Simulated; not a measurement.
CdS (rock salt, Fm-3m) under volume change, PBE in a plane-wave PAW code, scaled uniformly.

| V (Å³/atom) | E − E(relaxed) (meV/atom) | P (GPa) |
|---|---|---|
| 18.871 | 45.3 | 8.50 |
| 19.493 | 19.0 | 5.17 |
| 20.115 | 4.5 | 2.37 |
| 20.737 | 0.0 | 0.01 |
| 21.359 | 3.9 | -1.98 |
| 21.981 | 15.0 | -3.65 |
| 22.604 | 32.0 | -5.06 |

### Question
What does a third-order Birch–Murnaghan fit give for V₀, B₀ and B′?

### Answer
V₀ = 20.74 Å³/atom, B₀ = 72.0 GPa, B′ = 4.7.

This is a known high-pressure phase of the composition, computed here at zero pressure and temperature. The PBE relaxation kept the symmetry of its start; its stability against distortions is not shown here.

Potentials: the later of the program's two PAW sets.
